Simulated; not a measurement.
**zincblende-structured AcSb**

Method: PBE, scalar-relativistic; no spin polarisation; PAW, 600 eV, 8×8×8 k-mesh, Gaussian smearing of 0.05 eV. The datasets are the program's generated set soft_2.

```
CELL_PARAMETERS angstrom
0.00000 3.76366 3.76366
3.76366 0.00000 3.76366
3.76366 3.76366 0.00000
ATOMIC_POSITIONS crystal
Ac 0.00000 0.00000 0.00000
Sb 0.25000 0.25000 0.25000
```

The structure was built from a prototype; whether the compound forms in it isn't claimed.

The cell above was scaled in volume, its shape and atoms being fixed by the lattice's symmetry. Energies are counted from the cell above.

Cell and atoms are those of this level's equilibrium.

| V (Å³/atom) | ΔE (meV/atom) | P (GPa) | gap on the mesh (eV) |
| --- | --- | --- | --- |
| 50.38 | 16.6 | 1.9 | 1.30 |
| 51.18 | 8.5 | 1.3 | 1.32 |
| 52.25 | ? | ? | ? |
| 53.31 | 0.0 | 0.0 | 1.36 |
| 54.38 | 1.9 | -0.6 | 1.38 |
| 55.45 | 7.5 | -1.1 | 1.38 |
| 57.04 | 21.9 | -1.8 | 1.35 |
| 58.64 | 42.6 | -2.4 | 1.32 |

Task: Fill in the withheld row.

Result: ΔE (meV/atom): 2.1, P (GPa): 0.6, gap on the mesh (eV): 1.34.

Task: What do the points give for the equilibrium volume, the bulk modulus and its pressure derivative (third-order Birch–Murnaghan)?

Result: V0 = 53.31 Å³/atom, B0 = 30 GPa, B0′ = 4.0.

B0·V0 = 30.0 GPa × 53.31 Å³ = 9.98 eV/atom sets the scale: near the minimum ΔE ≈ ½ B0 V0 x², with x = V/V0 − 1, and a pressure of 0.30 GPa squeezes the volume by about 1 %. At the ends of the curve: x = −5.5 % predicts 15.1 meV/atom and the run gives 16.6; x = +10.0 % predicts 49.9 meV/atom and the run gives 42.6. Compression costs more and expansion less than the parabola says, since the crystal stiffens as it shrinks; B0′ measures that.

Semilocal functionals underestimate band gaps, commonly by a third or more. No spin–orbit coupling, a notable omission for heavy elements.

Cost: 8 of the runs behind this (PBE single point; inputs of 2 atoms) took 6.9 to 49 s of wall time each (median 9.1 s), on 2 threads (processor not recorded). The program was a development build.
